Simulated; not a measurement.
Values for one crystal, relaxed and computed with PBEsol (plane waves, PAW); other levels are named.

- Volume per atom = 17.16 Å³
- Electronic character = metallic (no gap)
- Gap with spin–orbit coupling = none (metallic)
- Bulk modulus (Birch–Murnaghan fit) = 151 GPa
- Formation energy from the elements (no fitted shifts) = -0.22 eV/atom
- Density of states at the Fermi level = 0.04 states/eV per atom (mean over ±0.08 eV)
- Pressure derivative B′ = 4.4

Problem. Which compound is it?
A) SiC, rock salt
B) SrRuO3, cubic perovskite
C) Si2Ru, P4_2/mnm (Ru on 2a, Si on 4f)
D) TiSi2, Fddd (Ti on 8b, Si on 16f)

Solution. C, Si2Ru, P4_2/mnm (Ru on 2a, Si on 4f)

The start of the workflow was typed in or built on a structure type; neither database checked (COD, Materials Project) lists it. Its standing as an ambient phase is unchecked. The PBEsol relaxation kept the symmetry of its start; whether a distortion lowers the energy is not shown. The run is not spin-polarised. The volume moved by 18 % from the start of the relaxation. The references are the lowest solids computed at this level, not always the standard phases. Spin–orbit coupling is left out wherever it is not named.

Potentials: the earlier of the program's two PAW sets. The files were generated under PBE; for other functionals the program regenerates the frozen cores, and for LDA and PBEsol the local potential too.
